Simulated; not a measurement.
HfN in space group Pm-3m (No. 221; Hf on 3c, N on 3d), DFT-PBEsol with PAW potentials, all energies at zero smearing, with the estimated change up to a 700 eV cutoff added, with one set of potentials and settings (totals compare only within such a set). Cell of 6 atoms (3 Hf, 3 N): -47936.735 eV.

```json
[
 {"element": "Hf", "reference phase": "P6_3/mmc, 2 atoms in the cell", "E (eV/atom)": "-15598.8041"},
 {"element": "N", "reference phase": "Pa-3, 8 atoms in the cell", "E (eV/atom)": "-378.4910"}
]
```

Formation energy per atom, worked out: (-47936.735 − 3×(-15598.8041) − 3×(-378.4910))/6 = -0.808 eV/atom (-78 kJ per mol of atoms), at 0 K, without zero-point energy or fitted corrections.

The start of the workflow was typed in or built on a structure type; neither database checked (COD, Materials Project) lists it. It is not the phase usual at ambient conditions (space group No. 225). The PBEsol relaxation kept the symmetry of its start; whether a distortion lowers the energy is not shown. The run is not spin-polarised. The references are the lowest solids computed at this level, not always the standard phases (solids in place of the gases). Spin–orbit coupling is left out wherever it is not named.

Potentials: the earlier of the program's two PAW sets. The files were generated under PBE; for other functionals the program regenerates the frozen cores, and for LDA and PBEsol the local potential too.
